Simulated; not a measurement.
## TaSi₂Ge₃ and its competing phases

All numbers below come from an electronic-structure code, DFT PBE, scalar-relativistic, plane waves, PAW. All cells share a 420 eV cutoff and Γ-centred k meshes spaced at most about 0.3 Å⁻¹ (about 0.25 or finer for metals, 2π included). No spin polarisation.

The zero of energy is the elements' standard structures at the same level; no fitted shifts are applied.

All energies are static (0 K, no zero-point motion). Spin–orbit coupling, which can matter for Ta, is left out.

The competitors are the elements and 10 reference phases of this chemical system (from databases or known types, among them Si7Ge, SiGe, SiGe2, Ta2Si, Ta3Ge, Ta3Si, Ta5Ge3, Ta5Si3), relaxed at the same level; other known phases may be missing.

The candidate was reached from: Li3HoSb2 type (P-3m1).

```cif
data_structure
_symmetry_space_group_name_H-M 'P 1'
_symmetry_Int_Tables_number 1
_cell_length_a 4.6420
_cell_length_b 4.6420
_cell_length_c 5.5425
_cell_angle_alpha 90.000
_cell_angle_beta 90.000
_cell_angle_gamma 120.000
_cell_volume 103.43
loop_
_atom_site_label
_atom_site_type_symbol
_atom_site_fract_x
_atom_site_fract_y
_atom_site_fract_z
_atom_site_occupancy
Ta1 Ta 0.00000 0.00000 0.00000 1
Si1 Si 0.66667 0.33333 0.86656 1
Si2 Si 0.33333 0.66667 0.13344 1
Ge1 Ge 0.66667 0.33333 0.30753 1
Ge2 Ge 0.33333 0.66667 0.69247 1
Ge3 Ge 0.00000 0.00000 0.50000 1
```

Problem. Into what would it decompose?

Solution. Its formation energy is 0.284 eV/atom. The lowest competing mixture at this composition is this:

| phase | space group | source | share of atoms | ΔE_f (eV/atom) |
| --- | --- | --- | --- | --- |
| Ge | - | element | 0.5000 | -0.0032 |
| TaSi2 | P6_422 (No. 181) | COD | 0.5000 | -0.479 |

The lowest database cell of Ge (-0.0032) lies slightly below the reference, hence the non-zero entry.

The mixture lies at -0.241 eV/atom, and the candidate lies 0.52 eV/atom above it (0.53 eV/atom from unrounded values). The candidate matches no cell in the subsets of the Crystallography Open Database and the Materials Project at hand. The margin is far too high for a likely synthesis.
